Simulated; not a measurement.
Input:

Input:
```yaml
crystal:
  lattice:
    - [0.0, 3.2142650553, 3.2142650553]
    - [3.2142650553, 0.0, 3.2142650553]
    - [3.2142650553, 3.2142650553, 0.0]
  atoms:
    - { symbol: Ba, position: [0.0, 0.0, 0.0] }
    - { symbol: S, position: [0.5, 0.5, 0.5] }
kpoints:
  mp_grid: { grid: [8, 8, 8] }
basis: { xc_grid: 2 }
hamiltonian:
  xc: pbe
  pseudopotentials: { kind: paw }
scf:
  occupations: { method: gaussian, width: 0.01 }
relax:
  f_tol: 0.01
  max_steps: 60
  cell: { stress_tol: 0.008 }
output: { eigenvalues: true }
```

Output (shortened):

```
Pseudopotential: Ba, paw, valence charge 10
Pseudopotential: S, paw, valence charge 6
Functional definition: PBE
Crystal: 2 atoms, lattice volume = 66.416 Å³
Basis set: ecut = 420 eV, 1291 PW (Γ), exchange–correlation on 64×64×64 points (8 copies of the dense FFT grid, shifted against one another)
Bands: 12, of which v1, the nominal top of the filled ones, is band 8 counted from 1 (7 counted from 0)
Symmetry: 48 space group operations
Space group: Fm-3m (ITA 225), of the structure as read, at distance tolerance 4.0e-5 Å
k-points: 29 of 512
SCF iter   1: F=—  HF=-6855.864412 eV  |F-HF|=—  |Δ(HF+E_count)|=         —  Δρ=7.31e-4  dr2=8.43e-4  ethr=1.77e-3  ⟨swp⟩=10.3  Hψ=3031  notcnv=0
preconditioner: auto → none
SCF iter   2: F=—  HF=-6855.864143 eV  |F-HF|=—  |Δ(HF+E_count)|=   2.69e-4  Δρ=2.28e-4  dr2=2.43e-5  ethr=5.27e-6  ⟨swp⟩=3.2  Hψ=959  notcnv=0
SCF iter   3: F=—  HF=-6855.864146 eV  |F-HF|=—  |Δ(HF+E_count)|=   2.91e-6  Δρ=9.80e-5  dr2=5.41e-6  ethr=1.52e-7  ⟨swp⟩=2.5  Hψ=541  notcnv=0
SCF iter   4: F=—  HF=-6855.864152 eV  |F-HF|=—  |Δ(HF+E_count)|=   6.01e-6  Δρ=3.50e-5  dr2=6.60e-7  ethr=3.38e-8  ⟨swp⟩=2.1  Hψ=454  notcnv=0
iter 5 did not close the SCF: its close was put off for the readings that it lacked (scf_convergence_deferred on its scf_iter line)
SCF iter   5: F=-6855.864152 eV  HF=-6855.864152 eV  |F-HF|=2.35e-9  |Δ(HF+E_count)|=   4.36e-7  Δρ=8.96e-6  dr2=5.40e-8  ethr=4.13e-9  ⟨swp⟩=2.8  Hψ=576  notcnv=0
SCF iter   6: F=-6855.864152 eV  HF=-6855.864152 eV  |F-HF|=2.29e-9  |Δ(HF+E_count)|=   2.31e-8  Δρ=1.41e-6  dr2=3.20e-9  ethr=3.37e-10  ⟨swp⟩=2.9  Hψ=1308  notcnv=0
SCF 1 converged in 6 iterations: F = -6855.864152 eV  dr2 = 3.20e-9
relax step   1: F+E_penalty+E_count = -6855.86415248 eV  Δ(F+E_penalty+E_count) = +0.000e0 eV  max|allowed force component| = 0.0 eV/Å  Δτ_max = 0.0000 Å  P = -0.002 GPa  Ω = 66.416 Å³  (6 SCF iters, dr2 threshold 1.00e-7 eV, accepted)
Crystal: 2 atoms, lattice volume = 66.416 Å³
iter 1 solved again at ethr=1.79e-6 eV; its pass at ethr=3.10e-3 eV (dr2=2.86e-4 eV) is discarded
SCF iter   1: F=—  HF=-6855.864161 eV  |F-HF|=—  |Δ(HF+E_count)|=         —  Δρ=1.37e-6  dr2=1.02e-9  ethr=1.79e-6  ⟨swp⟩=2.4  Hψ=3801  notcnv=0
preconditioner: auto → none
SCF iter   2: F=—  HF=-6855.864152 eV  |F-HF|=—  |Δ(HF+E_count)|=   8.31e-6  Δρ=1.18e-6  dr2=2.14e-9  ethr=6.40e-12  ⟨swp⟩=4.2  Hψ=964  notcnv=0
SCF iter   3: F=—  HF=-6855.864152 eV  |F-HF|=—  |Δ(HF+E_count)|=  6.49e-10  Δρ=5.08e-7  dr2=1.93e-10  ethr=6.40e-12  ⟨swp⟩=2.8  Hψ=557  notcnv=0
SCF iter   4: F=—  HF=-6855.864152 eV  |F-HF|=—  |Δ(HF+E_count)|=  5.46e-12  Δρ=3.15e-7  dr2=1.26e-10  ethr=1.21e-12  ⟨swp⟩=2.0  Hψ=551  notcnv=0
SCF iter   5: F=—  HF=-6855.864152 eV  |F-HF|=—  |Δ(HF+E_count)|=  2.27e-11  Δρ=6.20e-8  dr2=5.74e-12  ethr=7.87e-13 (applied; sched 1.00e-12)  ⟨swp⟩=2.0  Hψ=546  notcnv=0
SCF iter   6: F=-6855.864152 eV  HF=-6855.864152 eV  |F-HF|=9.09e-13  |Δ(HF+E_count)|=  3.64e-12  Δρ=1.79e-8  dr2=4.33e-13  ethr=1.00e-12  ⟨swp⟩=3.7  Hψ=1484  notcnv=0
SCF 2 converged in 6 iterations: F = -6855.864152 eV  dr2 = 4.33e-13
relax step   2: F+E_penalty+E_count = -6855.86415248 eV  Δ(F+E_penalty+E_count) = -1.664e-9 eV  max|allowed force component| = 0.0 eV/Å  Δτ_max = 0.0000 Å  P = -0.002 GPa  Ω = 66.416 Å³  stress off target by 2.33e-3 GPa  SCF on the basis re-selected at this …
basis re-selected at this cell: Δ(F+E_penalty+E_count) = -1.664e-9 eV, ΔP = +0.000 GPa vs the last step
the relaxation is at rest under the 48 symmetry operations that the run kept from its start: a minimum is not shown …
SCF converged after 6 iterations
Free energy (F): -6855.864152 eV
Harris-Foulkes:  -6855.864152 eV  (|F-HF|=9.09e-13)
Internal energy: -6855.864152 eV  (E = F + TS)
E sigma→0 (E₀):  -6855.864152 eV
Fermi energy:    6.728230 eV
--- Per-component energies (eV) ---
  E_band       = -54.150629
  E_kinetic    = 275.980498
  E_local      = -409.299042  (includes V_loc(G=0)·N_el)
  E_nonlocal   = 85.120322
  E_hartree    = 129.708109
  E_xc         = -266.482208
  E_vxc        = -224.686485  (∫ρ·V_xc dr)
  E_paw        = -5826.080910  (= ΣΔE_a)
  E_vpaw       = -40.682144  (= ΣTr[D̂ρ^β])
  E_aug_tail   =  0.000000  (compensation charges beyond the density's cutoff)
  E_ewald      = -844.810921
  E_smearing   =  0.000000  (= −TS)
  E_closure    =  0.000000  (closes the sum)
  Σ components = -6855.864152   (vs F -6855.864152, Δ=0.00e0)
  [band-id]    e_kinetic+e_local+e_nonlocal+2·e_hartree+e_vxc+e_vpaw+e_augmentation_tail = -54.150632   (vs E_band -54.150629, Δ=-3.01e-6)
--- Forces (eV/Å), atoms counted from 1 ---
  atom   1  Ba     0.00000000     0.00000000     0.00000000
  atom   2  S      0.00000000     0.00000000     0.00000000
  max |Σ_I F_I| component: 0.0 eV/Å
--- Stress (GPa, compression-positive) ---
       -0.002330       0.000000       0.000000
        0.000000      -0.002330       0.000000
        0.000000       0.000000      -0.002330
  P = ⅓ Tr σ = -0.0023 GPa (-0.023 kbar)
--- Band table (eV; the first three rows and the last of 29) ---
  k-point 0: bands = ["-20.3935", "-5.4560", "-5.4560", "-5.4560", "-4.6522", "5.6115", "5.6115", "5.6115", "9.2039", "9.5707", "9.5707", "9.5707"]
  k-point 1: bands = ["-20.3876", "-5.7348", "-5.4614", "-5.4614", "-4.3612", "5.2310", "5.4265", "5.4265", "9.5280", "9.7863", "9.7863", "9.8025"]
  k-point 2: bands = ["-20.3732", "-6.1404", "-5.4743", "-5.4743", "-3.9244", "4.5370", "5.0530", "5.0530", "9.7195", "10.3933", "10.3933", "10.9638"]
  k-point 28: bands = ["-20.3403", "-5.9541", "-5.7748", "-5.7748", "-4.0591", "4.5810", "5.1757", "5.1757", "9.8904", "9.8904", "11.8794", "12.4464"]
--- Relaxed structure (1 steps of the walk, 1 accepted, 1 SCFs on fresh bases) ---
  F+E_penalty+E_count = -6855.86415248 eV   max|allowed force component| = 0.0 eV/Å   (the final SCF, on the basis selected at the relaxed cell)
  cell:  # Å, volume = 66.4164 Å³
    - [0.0, 3.2142650553, 3.2142650553]
    - [3.2142650553, 0.0, 3.2142650553]
    - [3.2142650553, 3.2142650553, 0.0]
  atoms:
    - { symbol: Ba, position: [0.0, 0.0, 0.0] }
    - { symbol: S, position: [0.5, 0.5, 0.5] }
```

Cost: around 6 core-seconds (rough) on shared cores.

The PBE relaxation kept the symmetry of its start. Scalar-relativistic: spin–orbit coupling is off unless named, which matters more the heavier the elements.

Potentials: the later of the program's two PAW sets.

The program is a plane-wave DFT code.
